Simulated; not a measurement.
Sb$_{3}$Au: distorted cells

Theory: DFT PBE, scalar-relativistic, plane waves, PAW.

Settings: cutoff 420 eV, Γ-centred mesh 10×10×10 on the computed 4-atom cell, Gaussian smearing of 0.10 eV; no spin polarisation.

Reference cell:

```
CELL_PARAMETERS angstrom
-3.04000 3.04000 3.04000
3.04000 -3.04000 3.04000
3.04000 3.04000 -3.04000
ATOMIC_POSITIONS crystal
Sb 0.00000 0.50000 0.50000
Sb 0.50000 0.00000 0.50000
Sb 0.50000 0.50000 0.00000
Au 0.00000 0.00000 0.00000
```

Each variant moves atoms of this cell by the vectors given, if any (Å), and then applies a symmetric strain (tensor components, Cartesian axes). The reference cell isn't relaxed at this level. Energies are per atom at zero smearing, counted from the lowest variant. Pressure is positive in compression.

1. strain (xx yy zz yz xz xy, %) 4.03 4.03 4.03 0.00 0.00 0.00
2. strain (xx yy zz yz xz xy, %) -2.94 -2.94 -2.94 0.00 0.00 0.00
3. strain (xx yy zz yz xz xy, %) 1.28 1.28 1.28 0.00 0.00 0.00
4. strain (xx yy zz yz xz xy, %) 4.76 4.76 4.76 0.00 0.00 0.00
5. strain (xx yy zz yz xz xy, %) 2.84 2.84 2.84 0.00 0.00 0.00

```
result  ΔE (meV/atom) P (GPa)
     A           39.0    -4.96
     B          168.3    -7.95
     C            0.0     2.35
     D          135.6    -7.48
     E           88.5    -6.55
```

Task: Which variant gave which result?

Result: A is 3, B is 4, C is 2, D is 1, E is 5. The pressure falls as the cell grows: from the smallest volume to the largest the variants are 2, 3, 5, 1, 4.

Spin–orbit coupling is left out, which can shift energies with elements as heavy as these.

Run times: 5 timed runs behind this (PBE single point; inputs of 4 atoms) took 18 to 26 s of wall time each (median 20 s), on one thread (processor not recorded). The program was a development build.
